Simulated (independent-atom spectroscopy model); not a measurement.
**Angle-resolved photoemission from 0.41 nm PbS on Al₂O₃**

Model calculation of the angle-resolved photoelectron peak ratio of a uniform film on a substrate, with effective attenuation lengths from TPP-2M inelastic mean free paths (nominal band gaps) corrected for elastic scattering by the single-scattering albedo, Dirac-Hartree-Slater cross sections, magic-angle geometry in the dipole approximation. Angles are from the surface normal. Film PbS (6.73 g/cm³) on Al₂O₃ (3.95 g/cm³), photon energy 9251.7 eV, peaks Pb 3p3/2 (film) and Al 1s (substrate).

Attenuation lengths: 8.58 nm for the film peak in the film, 10.4 nm for the substrate peak in the film and 12.7 nm in the substrate.

The ratio is R = R∞·[1 − exp(−d/(L_f cos θ))]/exp(−d/(L_s cos θ)), with L_f and L_s the first two lengths and R∞ = 2.219 the ratio of the bulk signals, which holds the third.

| emission angle (°) | film/substrate ratio |
| --- | --- |
| 0 | 0.108 |
| 10 | 0.109 |
| 20 | 0.115 |
| 30 | 0.125 |
| 40 | 0.141 |
| 45 | 0.153 |
| 50 | 0.169 |
| 55 | 0.190 |
